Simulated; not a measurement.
Ta$_{2}$GeN:
```xyz
8
Lattice="3.2261 0.0000 0.0000 -1.6131 2.7939 0.0000 0.0000 0.0000 12.1663" Properties=species:S:1:pos:R:3 pbc="T T T"
Ge     0.0000     1.8626     9.1248
Ge     1.6131     0.9313     3.0416
Ta     0.0000     1.8626     1.1147
Ta     1.6131     0.9313     7.1978
Ta     1.6131     0.9313    11.0517
Ta     0.0000     1.8626     4.9685
N      0.0000     0.0000     0.0000
N      0.0000     0.0000     6.0832
```

Relaxed with PBEsol. Special points in fractions of this cell's reciprocal vectors: Γ (0.000, 0.000, 0.000); M (0.500, 0.000, 0.000); K (0.333, 0.333, 0.000); A (0.000, 0.000, 0.500); L (0.500, 0.000, 0.500); H (0.333, 0.333, 0.500).

Question: List the band energies nearest the Fermi level at these points for PBEsol with spin–orbit coupling in a plane-wave PAW code.

Answer: In eV from the Fermi level; about four levels below and three above (degenerate sets whole), none deeper than 8.9 eV; points with the same levels are listed once.

```
k                    below                above
-  -----------------------  -------------------
Γ  -0.43 -0.43 -0.10 -0.10  0.02 0.02 0.54 0.54
M  -0.61 -0.61 -0.15 -0.15  0.71 0.71 0.77 0.77
K  -0.77 -0.77 -0.09 -0.09  0.03 0.03 0.05 0.05
A  -0.64 -0.64 -0.64 -0.64  0.17 0.17 0.17 0.17
L  -0.39 -0.39 -0.39 -0.39  0.69 0.69 0.69 0.69
H  -1.07 -1.07 -0.96 -0.96  0.24 0.24 0.27 0.27
```

Space group P6_3/mmc. The start of the workflow was typed in or built on a structure type; neither database checked (COD, Materials Project) lists it. Whether it is the stable phase at ambient conditions was not checked. Symmetry was held in the PBEsol relaxation; whether a distortion lowers the energy is not shown. The run is not spin-polarised.

Potentials: the earlier of the program's two PAW sets. The files were generated under PBE; for other functionals the program regenerates the frozen cores, and for LDA and PBEsol the local potential too.
